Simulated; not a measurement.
A run. Input:

Input:
```yaml
crystal:
  lattice:
    - [5.0343753855, 0.0, 0.0]
    - [-2.5171876927, 4.359896976, 0.0]
    - [0.0, 0.0, 11.2651063873]
  atoms:
    - { symbol: Al, position: [0.4575823733, 0.0, 0.3333333333] }
    - { symbol: Al, position: [0.0, 0.4575823733, 0.6666666667] }
    - { symbol: Al, position: [0.5424176267, 0.5424176267, 0.0] }
    - { symbol: As, position: [0.4557031312, 0.0, 0.8333333333] }
    - { symbol: As, position: [0.0, 0.4557031312, 0.1666666667] }
    - { symbol: As, position: [0.5442968688, 0.5442968688, 0.5] }
    - { symbol: O, position: [0.2864109616, 0.4041090723, 0.1199615777] }
    - { symbol: O, position: [0.5958909277, 0.8823018893, 0.4532949111] }
    - { symbol: O, position: [0.1176981107, 0.7135890384, 0.7866282444] }
    - { symbol: O, position: [0.4041090723, 0.2864109616, 0.8800384223] }
    - { symbol: O, position: [0.8823018893, 0.5958909277, 0.5467050889] }
    - { symbol: O, position: [0.7135890384, 0.1176981107, 0.2133717556] }
    - { symbol: O, position: [0.4068084002, 0.2982205788, 0.3857466261] }
    - { symbol: O, position: [0.7017794212, 0.1085878214, 0.7190799594] }
    - { symbol: O, position: [0.8914121786, 0.5931915998, 0.0524132927] }
    - { symbol: O, position: [0.2982205788, 0.4068084002, 0.6142533739] }
    - { symbol: O, position: [0.1085878214, 0.7017794212, 0.2809200406] }
    - { symbol: O, position: [0.5931915998, 0.8914121786, 0.9475867073] }
kpoints:
  mp_grid: { grid: [7, 7, 3] }
  band_path:
    path:
      - [[0.0, 0.0, 0.0], [0.5, 0.0, 0.0], [0.3333333333, 0.3333333333, 0.0], [0.0, 0.0, 0.0], [0.0, 0.0, 0.5], [0.5, 0.0, 0.5], [0.3333333333, 0.3333333333, 0.5], [0.0, 0.0, 0.5]]  # Γ-M-K-Γ-A-L-H-A
      - [[0.5, 0.0, 0.5], [0.5, 0.0, 0.0]]  # L-M
      - [[0.3333333333, 0.3333333333, 0.5], [0.3333333333, 0.3333333333, 0.0]]  # H-K
      - [VBM, CBM]
    npoints: 7
hamiltonian:
  xc: r2scan
  pseudopotentials: { kind: paw }
scf:
  n_extra_bands: 36
  convergence: { dr2_threshold: 0.0000000001 }
  occupations: { method: fixed }
checkpoint: { write: static.run }
output:
  forces: true
  stress: true
  eigenvalues: true
  cutoff_correction: 700 eV
  dos:
    e_range: [-15.0, 12.0]
    de: 0.05
    nscf_kmesh: { grid: [10, 10, 4] }
    projected: { site_lists: { cell: [Al, As, O] } }
```

Output (shortened):

```
Pseudopotential: Al, paw, valence charge 3
Pseudopotential: As, paw, valence charge 15
Pseudopotential: O, paw, valence charge 6
Functional definition: r2SCAN
Crystal: 18 atoms, lattice volume = 247.262 Å³
Basis set: ecut = 500 eV, 6263 PW (Γ), exchange–correlation on 160×160×360 points (64 copies of the dense FFT grid, shifted against one another)
Bands: 99, of which v1, the nominal top of the filled ones, is band 63 counted from 1 (62 counted from 0)
Symmetry: 6 space group operations
Space group: P3121 (ITA 152), of the structure as read, at distance tolerance 6.3e-5 Å
k-points: 20 of 147 (time reversal used)
SCF iter   1: F=—  HF=-23045.621188 eV  |F-HF|=—  |Δ(HF+E_count)|=         —  Δρ=6.54e-3  dr2=8.75e-2  dr2_τ=1.16e0  ethr=1.77e-3  ⟨swp⟩=4.0  Hψ=7312  notcnv=0  defer=675
preconditioner: auto → Resta (q_TF=auto, 2.438 Å⁻¹)
SCF iter   2: F=—  HF=-23045.924500 eV  |F-HF|=—  |Δ(HF+E_count)|=   3.03e-1  Δρ=4.07e-3  dr2=2.08e-2  dr2_τ=2.33e-3  ethr=6.94e-5  ⟨swp⟩=3.0  Hψ=3325  notcnv=0  defer=679
SCF iter   3: F=—  HF=-23045.922900 eV  |F-HF|=—  |Δ(HF+E_count)|=   1.60e-3  Δρ=8.89e-4  dr2=1.73e-3  dr2_τ=2.89e-4  ethr=1.65e-5  ⟨swp⟩=3.0  Hψ=2404  notcnv=0  defer=679
SCF iter   4: F=—  HF=-23045.922756 eV  |F-HF|=—  |Δ(HF+E_count)|=   1.44e-4  Δρ=2.96e-4  dr2=1.40e-4  dr2_τ=2.87e-5  ethr=1.38e-6  ⟨swp⟩=2.0  Hψ=2334  notcnv=0  defer=679
SCF iter   5: F=—  HF=-23045.922743 eV  |F-HF|=—  |Δ(HF+E_count)|=   1.21e-5  Δρ=9.04e-5  dr2=1.05e-5  dr2_τ=2.19e-6  ethr=1.11e-7  ⟨swp⟩=2.0  Hψ=2147  notcnv=0  defer=613
SCF iter   6: F=—  HF=-23045.922905 eV  |F-HF|=—  |Δ(HF+E_count)|=   1.61e-4  Δρ=2.45e-5  dr2=1.52e-6  dr2_τ=1.33e-7  ethr=8.34e-9  ⟨swp⟩=2.0  Hψ=2139  notcnv=0  defer=579
SCF iter   7: F=—  HF=-23045.922905 eV  |F-HF|=—  |Δ(HF+E_count)|=   5.26e-7  Δρ=5.07e-6  dr2=7.10e-8  dr2_τ=6.25e-9  ethr=1.21e-9  ⟨swp⟩=2.0  Hψ=2363  notcnv=0  defer=579
SCF iter   8: F=—  HF=-23045.922905 eV  |F-HF|=—  |Δ(HF+E_count)|=   2.29e-8  Δρ=2.20e-6  dr2=1.34e-8  dr2_τ=8.58e-10  ethr=5.64e-11  ⟨swp⟩=2.0  Hψ=2577  notcnv=0  defer=579
SCF iter  10: F=-23045.922905 eV  HF=-23045.922905 eV  |F-HF|=1.82e-11  |Δ(HF+E_count)|=  9.71e-10  Δρ=6.88e-8  dr2=1.37e-11  dr2_τ=7.23e-13  ethr=1.00e-12  ⟨swp⟩=12.9  Hψ=12355  notcnv=0
SCF 1 converged in 10 iterations: F = -23045.922905 eV  dr2 = 1.37e-11
NSCF: frozen V_eff on 34 k-points
NSCF: frozen V_eff on 34 k-points
NSCF: frozen V_eff on 34 k-points
NSCF: frozen V_eff on 34 k-points
NSCF: frozen V_eff on 30 k-points
NSCF: frozen V_eff on 8 k-points
NSCF: frozen V_eff on 8 k-points
NSCF: frozen V_eff on 4 k-points
NSCF: frozen V_eff on 4 k-points
NSCF: frozen V_eff on 74 k-points
NSCF: frozen V_eff on 50 k-points
SCF converged after 10 iterations
Free energy (F): -23045.922905 eV
Harris-Foulkes:  -23045.922905 eV  (|F-HF|=1.82e-11)
Internal energy: -23045.922905 eV  (E = F + TS)
E sigma→0 (E₀):  -23045.922905 eV
Estimated correction to a cutoff of 700 eV: -0.059332 eV
Fermi energy:    2.299056 eV
--- Per-component energies (eV) ---
  E_band       = -1429.728538
  E_kinetic    = 2514.585708
  E_local      = -13184.839091  (includes V_loc(G=0)·N_el)
  E_nonlocal   = -1387.723182
  E_hartree    = 5991.198680
  E_xc         = -1208.755025
  E_vxc        = -1615.180437  (∫ρ·V_xc dr)
  E_paw        = -8914.555559  (= ΣΔE_a)
  E_vpaw       = 157.307026  (= ΣTr[D̂ρ^β])
  E_aug_tail   = 0.012630  (compensation charges beyond the density's cutoff)
  E_vtau       = 103.711342  (kinetic-family band-sum trace: ∫τ·v_τ [+ j·A + Jᵃ·Aᵃ] dr)
  E_ewald      = -6850.911228
  E_core_change = -4.935838  (= ΣΔE_core)
  E_smearing   =  0.000000  (= −TS)
  E_closure    =  0.000000  (closes the sum)
  Σ components = -23045.922905   (vs F -23045.922905, Δ=0.00e0)
  [band-id]    e_kinetic+e_local+e_nonlocal+2·e_hartree+e_vxc+e_vpaw+e_augmentation_tail+e_vtau = -1429.728645   (vs E_band -1429.728538, Δ=-1.07e-4)
--- Forces (eV/Å), atoms counted from 1 ---
  atom   1  Al    -0.00053881     0.00000000     0.00000000
  atom   2  Al     0.00026941    -0.00046662     0.00000000
  atom   3  Al     0.00026941     0.00046662     0.00000000
  atom   4  As    -0.00142107     0.00000000     0.00000000
  atom   5  As     0.00071053    -0.00123068     0.00000000
  atom   6  As     0.00071053     0.00123068     0.00000000
  atom   7  O     -0.00199052    -0.00025192    -0.00088701
  atom   8  O      0.00121343    -0.00159788    -0.00088701
  atom   9  O      0.00077709     0.00184980    -0.00088701
  atom  10  O      0.00077709    -0.00184980     0.00088701
  atom  11  O     -0.00199052     0.00025192     0.00088701
  atom  12  O      0.00121343     0.00159788     0.00088701
  atom  13  O     -0.00130212     0.00164401     0.00211656
  atom  14  O     -0.00077270    -0.00194968     0.00211656
  atom  15  O      0.00207482     0.00030566     0.00211656
  atom  16  O      0.00207482    -0.00030566    -0.00211656
  atom  17  O     -0.00130212    -0.00164401    -0.00211656
  atom  18  O     -0.00077270     0.00194968    -0.00211656
  max |Σ_I F_I| component: 8.74e-17 eV/Å
--- Stress (GPa, compression-positive) ---
       -0.004046       0.000000       0.000000
        0.000000      -0.004046       0.000000
        0.000000       0.000000      -0.005544
  P = ⅓ Tr σ = -0.0045 GPa (-0.045 kbar)
--- Band table (eV; the first three rows and the last of 20) ---
  k-point 0: bands = ["-33.7348", "-33.7348", "-33.7348", "-33.7267", "-33.7267", "-33.7267", "-33.7236", "-33.7236", "-33.7235", "-33.5983", "-33.5983", "-33.5983", "-33.5918", "-33.5918", "-33.5918", "-18.0116", "-17.7570", "-17.7570", "-15.8588", …
  k-point 1: bands = ["-33.7348", "-33.7348", "-33.7348", "-33.7267", "-33.7267", "-33.7267", "-33.7236", "-33.7236", "-33.7235", "-33.5983", "-33.5983", "-33.5982", "-33.5918", "-33.5918", "-33.5918", "-17.9764", "-17.8807", "-17.6640", "-15.9749", …
  k-point 2: bands = ["-33.7348", "-33.7348", "-33.7348", "-33.7267", "-33.7267", "-33.7267", "-33.7236", "-33.7236", "-33.7235", "-33.5983", "-33.5983", "-33.5983", "-33.5918", "-33.5918", "-33.5918", "-17.9723", "-17.7440", "-17.7308", "-15.8747", …
  k-point 19: bands = ["-33.7348", "-33.7348", "-33.7348", "-33.7267", "-33.7266", "-33.7266", "-33.7236", "-33.7236", "-33.7235", "-33.5983", "-33.5983", "-33.5982", "-33.5918", "-33.5918", "-33.5918", "-17.7035", "-17.6818", "-17.6431", "-15.9577", …
```

Cost: very roughly 17 core-minutes on shared cores.

Space group P3_121. The workflow started from a Materials Project entry (that database holds measured and hypothetical structures alike); the Crystallography Open Database files this formula in space group No. 152, but the cells were not matched. Its standing as an ambient phase is unchecked. Symmetry was held in the r²SCAN relaxation; whether a distortion lowers the energy is not shown. Spin–orbit coupling is left out wherever it is not named.

Potentials: the later of the program's two PAW sets.

The program is a plane-wave DFT code.
